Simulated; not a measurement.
K₂O (anti-fluorite, space group No. 225), DFT-PBE with PAW potentials. The conduction-band minimum lies at Γ, with 1 equivalent valley. Second derivatives d²E/dk² of the lowest band at one valley (eV·Å²), along Cartesian directions:

```csv
direction,d²E/dk²
[100],19.61
[010],19.61
[001],19.61
[110],19.61
[101],19.61
[011],19.61
```

Task: Find the principal effective masses, the density-of-states mass and the conductivity mass.

Result: Off-diagonal terms follow from H_xy = H[110] − (H_xx + H_yy)/2, and m*/mₑ = 7.620 eV·Å² over each eigenvalue: 0.39, 0.39, 0.39. One valley's DOS mass (m₁m₂m₃)^(1/3) = 0.39, conductivity mass 3/(Σ 1/mᵢ) = 0.39 mₑ.

Task: What effective density of states Nc follows at 300 K for parabolic valleys?

Result: Nc = 2.509e19 × 1 × (0.39)^(3/2) ≈ 6.1e18 cm⁻³.

Task: With the computed static dielectric constant 9.39 (mean of the diagonal), estimate a hydrogenic donor's binding energy and radius.

Result: E = 13.606 eV × 0.39/9.39² ≈ 60 meV; a = 0.529 Å × ε/m* ≈ 13 Å. Semilocal masses tend to be too small where the gap is.

Space group Fm-3m (anti-fluorite). The cell was relaxed with PBE under the symmetry of its start; phonons on a q-mesh show no instability.

Potentials: the later of the program's two PAW sets.
